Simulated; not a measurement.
V$_{2}$N:
```xyz
9
Lattice="4.8493 0.0000 0.0000 -2.4246 4.1996 0.0000 0.0000 0.0000 4.4912" Properties=species:S:1:pos:R:3 pbc="T T T"
V      3.2216     0.0000     3.3813
V      1.6277     0.0000     1.1099
V     -1.6108     2.7900     3.3813
V     -0.8138     1.4096     1.1099
V      0.8138     1.4096     3.3813
V      1.6108     2.7900     1.1099
N      0.0000     0.0000     0.0000
N      0.0000     2.7997     2.2456
N      2.4246     1.3999     2.2456
```

Relaxed with PBEsol. Special points in fractions of this cell's reciprocal vectors: Γ (0.000, 0.000, 0.000); M (0.500, 0.000, 0.000); K (0.333, 0.333, 0.000); A (0.000, 0.000, 0.500); L (0.500, 0.000, 0.500); H (0.333, 0.333, 0.500); H2 (0.333, 0.333, -0.500).

**Question.** List the band energies nearest the Fermi level at these points for PBEsol (plane waves, PAW).

**Answer.** In eV from the Fermi level; about four levels below and three above (degenerate sets whole), none deeper than 8.9 eV; points with the same levels are listed once.

```
k                                below                above
-  -----------------------------------  -------------------
Γ              -0.36 -0.36 -0.26 -0.26       0.17 0.17 0.22
M              -1.93 -1.42 -1.40 -0.95       0.33 0.37 0.46
K        -2.27 -2.27 -1.29 -1.29 -1.14       0.51 0.51 0.60
A  -1.40 -1.40 -1.40 -1.06 -1.06 -0.59       0.45 0.60 0.60
L              -1.57 -0.83 -0.76 -0.36       0.07 0.10 0.16
H              -0.90 -0.90 -0.17 -0.17  0.28 0.73 0.83 0.83
```

Space group P-31m. The first step of the workflow began from a Materials Project structure, measured or hypothetical; the Crystallography Open Database copy checked does not list it. Whether it is the stable phase at ambient conditions was not checked. Symmetry was held in the PBEsol relaxation; whether a distortion lowers the energy is not shown. The run is not spin-polarised. With an odd number of electrons in the cell and no spin polarisation, the count alone makes it a metal.

Potentials: the later of the program's two PAW sets.
